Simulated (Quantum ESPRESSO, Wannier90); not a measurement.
## Wannier functions of HgO (Pnma)

Cell from Materials Project (mp-1224), symmetrised, no further relaxation. COD (Crystallography Open Database) has the formula in 2 space groups, this one among them (matched by group alone). Level: PBEsol, no spin polarisation, no spin-orbit coupling; pw.x of Quantum ESPRESSO at 68 Ry with PseudoDojo potentials, 4×4×6 k-points, Wannier90. Density: 6×6×8 mesh, cold smearing 0.01 Ry. The cell is built of weakly bound layers, chains or molecules. Database cells relaxed without dispersion often hold them too far apart, which can enlarge gaps and weakens couplings between them; spacing and stacking were not compared with the measured crystal. Spin-orbit coupling is left out although heavy elements are present.

On the energy scale of pw.x, whose zero is arbitrary, the valence-band maximum lies at 10.17 eV.

Input w.win:

```
num_bands = 55
num_wann = 32
exclude_bands = 1-16,21-40
num_iter = 1000
conv_tol = 1.0e-6
conv_window = 4
dis_num_iter = 1000
dis_conv_tol = 1.0e-6
dis_froz_max = 11.80
write_hr = true
write_u_matrices = true
begin projections
f=-0.37894,-0.25419,-0.25884: s;p
f=0.37953,0.24654,0.24595: s;p
f=-0.12075,0.25514,0.25020: s;p
f=0.11091,-0.25641,-0.25221: s;p
f=-0.14291,-0.24997,0.07430: s;p
f=0.13142,0.25463,-0.08879: s;p
f=-0.36740,0.25126,-0.40624: s;p
f=0.35990,-0.25492,0.42750: s;p
end projections
begin unit_cell_cart
ang
    6.6960600000    0.0000000000    0.0000000000
    0.0000000000    5.5642100000    0.0000000000
    0.0000000000    0.0000000000    3.5850900000
end unit_cell_cart
begin atoms_frac
Hg  -0.3849800000 -0.2500000000 -0.2538400000
Hg   0.3849800000  0.2500000000  0.2538400000
Hg  -0.1150200000  0.2500000000  0.2461600000
Hg   0.1150200000 -0.2500000000 -0.2461600000
O   -0.1368500000 -0.2500000000  0.0824600000
O    0.1368500000  0.2500000000 -0.0824600000
O   -0.3631500000  0.2500000000 -0.4175400000
O    0.3631500000 -0.2500000000  0.4175400000
end atoms_frac
mp_grid = 4 4 6
begin kpoints
0.0000000000 0.0000000000 0.0000000000
0.0000000000 0.0000000000 0.1666666667
0.0000000000 0.0000000000 0.3333333333
... (93 more lines: the 4x4x6 mesh through Gamma)
end kpoints
```

Input of pw2wannier90.x that gives the overlap and projection files (equivalent; here they were cut from one run over all bands):

```
&inputpp
  outdir = './out'
  prefix = 'pwscf'
  seedname = 'w'
  write_amn = .true.
  write_mmn = .true.
/
```

Output w.wout (banner and timings cut):

```
                                    ------
                                    SYSTEM
                                    ------

                              Lattice Vectors (Ang)
                    a_1     6.696060   0.000000   0.000000
                    a_2     0.000000   5.564210   0.000000
                    a_3     0.000000   0.000000   3.585090

                   Unit Cell Volume:     133.57430  (Ang^3)

                        Reciprocal-Space Vectors (Ang^-1)
                    b_1     0.938341   0.000000   0.000000
                    b_2     0.000000   1.129214   0.000000
                    b_3     0.000000   0.000000   1.752588

 *----------------------------------------------------------------------------*
 |   Site       Fractional Coordinate          Cartesian Coordinate (Ang)     |
 +----------------------------------------------------------------------------+
 | hg   1  -0.38498  -0.25000  -0.25384   |   -2.57785  -1.39105  -0.91004    |
 | hg   2   0.38498   0.25000   0.25384   |    2.57785   1.39105   0.91004    |
 | hg   3  -0.11502   0.25000   0.24616   |   -0.77018   1.39105   0.88251    |
 | hg   4   0.11502  -0.25000  -0.24616   |    0.77018  -1.39105  -0.88251    |
 | o    1  -0.13685  -0.25000   0.08246   |   -0.91636  -1.39105   0.29563    |
 | o    2   0.13685   0.25000  -0.08246   |    0.91636   1.39105  -0.29563    |
 | o    3  -0.36315   0.25000  -0.41754   |   -2.43167   1.39105  -1.49692    |
 | o    4   0.36315  -0.25000   0.41754   |    2.43167  -1.39105   1.49692    |
 *----------------------------------------------------------------------------*
                                ------------
                                K-POINT GRID
                                ------------

             Grid size =  4 x  4 x  6      Total points =   96

 *---------------------------------- MAIN ------------------------------------*
 |  Number of Wannier Functions               :                32             |
 |  Number of Objective Wannier Functions     :                32             |
 |  Number of input Bloch states              :                55             |
 |  Output verbosity (1=low, 5=high)          :                 1             |
 |  Timing Level (1=low, 5=high)              :                 1             |
 |  Optimisation (0=memory, 3=speed)          :                 3             |
 |  Length Unit                               :               Ang             |
 |  Post-processing setup (write *.nnkp)      :                 F             |
 |  Using Gamma-only branch of algorithms     :                 F             |
 *----------------------------------------------------------------------------*
 *------------------------------- WANNIERISE ---------------------------------*
 |  Total number of iterations                :              1000             |
 |  Number of CG steps before reset           :                 5             |
 |  Trial step length for line search         :             2.000             |
 |  Convergence tolerence                     :         0.100E-05             |
 |  Convergence window                        :                 4             |
 |  Iterations between writing output         :                 1             |
 |  Iterations between backing up to disk     :               100             |
 |  Write r^2_nm to file                      :                 F             |
 |  Write xyz WF centres to file              :                 F             |
 |  Write on-site energies <0n|H|0n> to file  :                 F             |
 |  Use guiding centre to control phases      :                 F             |
 |  Use phases for initial projections        :                 F             |
 *----------------------------------------------------------------------------*
 *------------------------------- DISENTANGLE --------------------------------*
 |  Using band disentanglement                :                 T             |
 |  Total number of iterations                :              1000             |
 |  Mixing ratio                              :             0.500             |
 |  Convergence tolerence                     :         1.000E-06             |
 |  Convergence window                        :                 3             |
 *----------------------------------------------------------------------------*
 *-------------------------------- PLOTTING ----------------------------------*
 |  Plotting Hamiltonian in WF basis          :                 T             |
 *----------------------------------------------------------------------------*

       ... (k-mesh section left out)

 Starting a new Wannier90 calculation ...

 Reading overlaps from w.mmn

 Reading projections from w.amn

 *------------------------------- DISENTANGLE --------------------------------*
 +----------------------------------------------------------------------------+
 |                              Energy  Windows                               |
 |                              ---------------                               |
 |                   Outer:   -7.52770  to   35.15107  (eV)                   |
 |                   Inner:   -7.52770  to   11.80000  (eV)                   |
 +----------------------------------------------------------------------------+
   Number of target bands to extract:   32

                   Unitarised projection of Wannier functions
                   ------------------------------------------
   A_mn = <psi_m|g_n> --> S = A.A^+ --> U = S^-1/2.A
   In dis_project... done
   Using an inner window (linner = T)
   In dis_proj_froz... done

                   Extraction of optimally-connected subspace
                   ------------------------------------------
 +---------------------------------------------------------------------+<-- DIS
 |  Iter     Omega_I(i-1)      Omega_I(i)      Delta (frac.)           |<-- DIS
 +---------------------------------------------------------------------+<-- DIS
       1      56.15923103      54.43786664       3.162E-02    <-- DIS
       2      55.19337625      53.96203484       2.282E-02    <-- DIS
       3      54.52995533      53.64555155       1.649E-02    <-- DIS
       4      54.05237231      53.40620353       1.210E-02    <-- DIS
       5      53.70196441      53.21735610       9.106E-03    <-- DIS
       6      53.43797226      53.06400238       7.048E-03    <-- DIS
       ... (lines left out)
     101      51.94400981      51.94357887       8.296E-06    <-- DIS
       ... (lines left out)
     201      51.93390697      51.93375246       2.975E-06    <-- DIS
       ... (lines left out)
     301      51.92859355      51.92849373       1.922E-06    <-- DIS
       ... (lines left out)
     401      51.92522707      51.92515758       1.338E-06    <-- DIS
       ... (lines left out)
     488      51.92326177      51.92320994       9.982E-07    <-- DIS
     489      51.92324307      51.92319141       9.949E-07    <-- DIS
     490      51.92322445      51.92317297       9.916E-07    <-- DIS

             <<<      Delta < 1.000E-06  over  3 iterations     >>>
             <<< Disentanglement convergence criteria satisfied >>>

        Final Omega_I    51.92317297 (Ang^2)

 +----------------------------------------------------------------------------+

 Writing checkpoint file w.chk... done

 *------------------------------- WANNIERISE ---------------------------------*
 +--------------------------------------------------------------------+<-- CONV
 | Iter  Delta Spread     RMS Gradient      Spread (Ang^2)            |<-- CONV
 +--------------------------------------------------------------------+<-- CONV

 ------------------------------------------------------------------------------
 Initial State
  WF centre and spread    1  ( -2.575813, -1.393151, -0.918563 )     2.87506585
  WF centre and spread    2  ( -2.592276, -1.392776, -0.786357 )     2.88229250
  WF centre and spread    3  ( -2.519377, -1.392262, -0.953858 )     2.96301444
  WF centre and spread    4  ( -2.576542, -1.391205, -0.987920 )     2.76132914
  WF centre and spread    5  (  2.578275,  1.389040,  0.914787 )     2.89297913
  WF centre and spread    6  (  2.608816,  1.391874,  0.794952 )     2.89478293
  WF centre and spread    7  (  2.533744,  1.391891,  0.938616 )     2.95442714
  WF centre and spread    8  (  2.571321,  1.392357,  0.989981 )     2.74916606
  WF centre and spread    9  ( -0.769410,  1.391992,  0.873592 )     2.88856663
  WF centre and spread   10  ( -0.738937,  1.389550,  1.002703 )     2.89293350
  WF centre and spread   11  ( -0.818431,  1.393123,  0.840071 )     2.95852275
  WF centre and spread   12  ( -0.770837,  1.391601,  0.806133 )     2.75041818
  WF centre and spread   13  (  0.766537, -1.394544, -0.884233 )     2.88806726
  WF centre and spread   14  (  0.740094, -1.388727, -1.002697 )     2.87719543
  WF centre and spread   15  (  0.820953, -1.393025, -0.845467 )     2.95459769
  WF centre and spread   16  (  0.774338, -1.397531, -0.801035 )     2.75470349
  WF centre and spread   17  ( -0.935076, -1.390900,  0.227321 )     0.62292349
  WF centre and spread   18  ( -0.928192, -1.390114,  0.141520 )     1.95238371
  WF centre and spread   19  ( -0.906715, -1.389430,  0.001306 )     2.49752938
  WF centre and spread   20  ( -0.920319, -1.391563,  0.187477 )     1.53482851
  WF centre and spread   21  (  0.904385,  1.411287, -0.259062 )     0.67428003
  WF centre and spread   22  (  0.919945,  1.392466, -0.118335 )     1.89218845
  WF centre and spread   23  (  0.934905,  1.393057, -0.006808 )     2.47733772
  WF centre and spread   24  (  0.917705,  1.378594, -0.190364 )     1.53344991
  WF centre and spread   25  ( -2.439889,  1.396486, -1.522612 )     0.68731299
  WF centre and spread   26  ( -2.427437,  1.391556, -1.679612 )     1.87250289
  WF centre and spread   27  ( -2.417537,  1.391915, -1.779955 )     2.48028489
  WF centre and spread   28  ( -2.430243,  1.388506, -1.600360 )     1.53305402
  WF centre and spread   29  (  2.421551, -1.413329,  1.567209 )     0.61380695
  WF centre and spread   30  (  2.422800, -1.390726,  1.652043 )     1.94323075
  WF centre and spread   31  (  2.437887, -1.390536,  1.796288 )     2.46613267
  WF centre and spread   32  (  2.428972, -1.374348,  1.603803 )     1.52473596
  Sum of centres and spreads (  0.015199,  0.001126,  0.000562 )    72.24404444

      0     0.722E+02     0.0000000000       72.2440444231  <-- CONV
        O_D=      0.0820092 O_OD=     20.2388623 O_TOT=     72.2440444 <-- SPRD
 ------------------------------------------------------------------------------
      1    -0.116E+01     0.9789776080       71.0875943832  <-- CONV
        O_D=      0.0522163 O_OD=     19.1122051 O_TOT=     71.0875944 <-- SPRD
      2    -0.670E+00     1.0840492630       70.4173106586  <-- CONV
        O_D=      0.0322926 O_OD=     18.4618451 O_TOT=     70.4173107 <-- SPRD
      3    -0.351E+00     0.8901692540       70.0660976796  <-- CONV
        O_D=      0.0228933 O_OD=     18.1200314 O_TOT=     70.0660977 <-- SPRD
      4    -0.195E+00     0.6503936242       69.8706815528  <-- CONV
        O_D=      0.0255891 O_OD=     17.9219194 O_TOT=     69.8706816 <-- SPRD
      5    -0.151E+00     0.5318242196       69.7195338775  <-- CONV
        O_D=      0.0232771 O_OD=     17.7730838 O_TOT=     69.7195339 <-- SPRD
       ... (lines left out)
    100    -0.101E-01     0.1345549167       61.0457067376  <-- CONV
        O_D=      0.0175230 O_OD=      9.1050108 O_TOT=     61.0457067 <-- SPRD
       ... (lines left out)
    200    -0.210E-02     0.0630331547       60.5529427556  <-- CONV
        O_D=      0.0161918 O_OD=      8.6135779 O_TOT=     60.5529428 <-- SPRD
       ... (lines left out)
    300    -0.186E-02     0.0580006135       60.3801802792  <-- CONV
        O_D=      0.0159918 O_OD=      8.4410155 O_TOT=     60.3801803 <-- SPRD
       ... (lines left out)
    400    -0.124E-02     0.0475171252       60.1955881435  <-- CONV
        O_D=      0.0142985 O_OD=      8.2581166 O_TOT=     60.1955881 <-- SPRD
       ... (lines left out)
    500    -0.320E-03     0.0246885767       60.1227479203  <-- CONV
        O_D=      0.0135813 O_OD=      8.1859937 O_TOT=     60.1227479 <-- SPRD
       ... (lines left out)
    600    -0.564E-04     0.0102602277       60.1068891543  <-- CONV
        O_D=      0.0134292 O_OD=      8.1702870 O_TOT=     60.1068892 <-- SPRD
       ... (lines left out)
    700    -0.114E-04     0.0045673762       60.1039288570  <-- CONV
        O_D=      0.0133897 O_OD=      8.1673662 O_TOT=     60.1039289 <-- SPRD
       ... (lines left out)
    800    -0.243E-05     0.0021557914       60.1033410911  <-- CONV
        O_D=      0.0133844 O_OD=      8.1667837 O_TOT=     60.1033411 <-- SPRD
       ... (lines left out)
    865    -0.900E-06     0.0018099709       60.1032377977  <-- CONV
        O_D=      0.0133829 O_OD=      8.1666819 O_TOT=     60.1032378 <-- SPRD
    866    -0.978E-06     0.0012909820       60.1032368200  <-- CONV
        O_D=      0.0133830 O_OD=      8.1666808 O_TOT=     60.1032368 <-- SPRD
    867    -0.944E-06     0.0013011017       60.1032358762  <-- CONV
        O_D=      0.0133832 O_OD=      8.1666797 O_TOT=     60.1032359 <-- SPRD
             <<<     Delta < 1.000E-06  over  4 iterations     >>>
             <<< Wannierisation convergence criteria satisfied >>>
 Final State
  WF centre and spread    1  ( -2.845250, -2.033835, -1.189159 )     2.34269494
  WF centre and spread    2  ( -2.735251, -1.392913, -0.129248 )     2.37101402
  WF centre and spread    3  ( -1.870221, -1.399109, -1.135636 )     2.45312500
  WF centre and spread    4  ( -2.833264, -0.738247, -1.189523 )     2.33490631
  WF centre and spread    5  (  2.818290,  0.743715,  1.202817 )     2.33839438
  WF centre and spread    6  (  2.754392,  1.390629,  0.135974 )     2.37128292
  WF centre and spread    7  (  1.881859,  1.400316,  1.107839 )     2.47675733
  WF centre and spread    8  (  2.831540,  2.029249,  1.199149 )     2.34723459
  WF centre and spread    9  ( -0.502443,  2.032674,  0.607537 )     2.34686116
  WF centre and spread   10  ( -0.609840,  1.385356,  1.660052 )     2.37091974
  WF centre and spread   11  ( -1.472229,  1.401883,  0.662566 )     2.46012633
  WF centre and spread   12  ( -0.519484,  0.743269,  0.598857 )     2.34079920
  WF centre and spread   13  (  0.512175, -2.035279, -0.600447 )     2.34102535
  WF centre and spread   14  (  0.599397, -1.381792, -1.661863 )     2.36692580
  WF centre and spread   15  (  1.472132, -1.399594, -0.675774 )     2.46757179
  WF centre and spread   16  (  0.526400, -0.745004, -0.589237 )     2.33870878
  WF centre and spread   17  ( -0.919368, -1.668227,  0.315036 )     1.16682611
  WF centre and spread   18  ( -1.128506, -1.392794, -0.014180 )     1.61796247
  WF centre and spread   19  ( -0.709506, -1.393040, -0.010600 )     1.57306860
  WF centre and spread   20  ( -0.919207, -1.110142,  0.309453 )     1.15175252
  WF centre and spread   21  (  0.919088,  1.669723, -0.312896 )     1.15998217
  WF centre and spread   22  (  0.709823,  1.391432,  0.010772 )     1.56983529
  WF centre and spread   23  (  1.128303,  1.391394,  0.013653 )     1.62030651
  WF centre and spread   24  (  0.919092,  1.111703, -0.311909 )     1.15718781
  WF centre and spread   25  ( -2.428704,  1.669317, -1.478901 )     1.16281131
  WF centre and spread   26  ( -2.638165,  1.392089, -1.803260 )     1.56830968
  WF centre and spread   27  ( -2.219502,  1.391817, -1.806669 )     1.62323449
  WF centre and spread   28  ( -2.428900,  1.111093, -1.481721 )     1.15509138
  WF centre and spread   29  (  2.428732, -1.669977,  1.479922 )     1.15966416
  WF centre and spread   30  (  2.219793, -1.391198,  1.806686 )     1.61338313
  WF centre and spread   31  (  2.638399, -1.391213,  1.803115 )     1.57762420
  WF centre and spread   32  (  2.428755, -1.111859,  1.480447 )     1.15784843
  Sum of centres and spreads (  0.008329,  0.001437,  0.002853 )    60.10323589

         Spreads (Ang^2)       Omega I      =    51.923172967
        ================       Omega D      =     0.013383232
                               Omega OD     =     8.166679677
    Final Spread (Ang^2)       Omega Total  =    60.103235876
```
